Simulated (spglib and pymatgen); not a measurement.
Simulated powder pattern, Fe Kα, λ = 1.93735 Å (kinematic, ideal powder, no thermal factors, no anomalous dispersion; the 14 strongest lines at most, above 1 %, up to 2θ = 90°):

| 2θ (°) | I/Imax (%) |
|---|---|
| 29.86 | 35 |
| 35.37 | 100 |
| 49.18 | 26 |
| 50.48 | 8.8 |
| 52.54 | 34 |
| 58.61 | 10 |
| 60.12 | 15 |
| 62.02 | 11 |
| 67.50 | 8.0 |
| 67.78 | 6.7 |
| 74.82 | 6.7 |
| 79.95 | 17 |
| 82.95 | 8.4 |
| 88.18 | 11 |

Pick the candidate that matches the pattern.
A. HgO, P3₂21 (No. 154), a = b = 3.7473 Å, c = 8.8990 Å, α = β = 90.00°, γ = 120.00°
B. HgS, F-43m (No. 216), a = b = c = 5.9393 Å, α = β = γ = 90.00°
C. HgTe, P3₁21 (No. 152), a = b = 4.6554 Å, c = 10.4232 Å, α = β = 90.00°, γ = 120.00°
D. TiTe2, P-3m1 (No. 164), a = b = 3.8242 Å, c = 6.7183 Å, α = β = 90.00°, γ = 120.00°

C, HgTe, P3₁21 (No. 152), a = b = 4.6554 Å, c = 10.4232 Å, α = β = 90.00°, γ = 120.00°

Other candidates: HgS, DFT-relaxed, Materials Project mp-1123; HgO, DFT-relaxed, Materials Project mp-1077107; TiTe2, DFT-relaxed, Materials Project mp-1907.

The structure is the DFT-relaxed one (GGA, GGA+U or r2SCAN) of Materials Project entry mp-358. By spglib and pymatgen, symprec 0.01 Å.
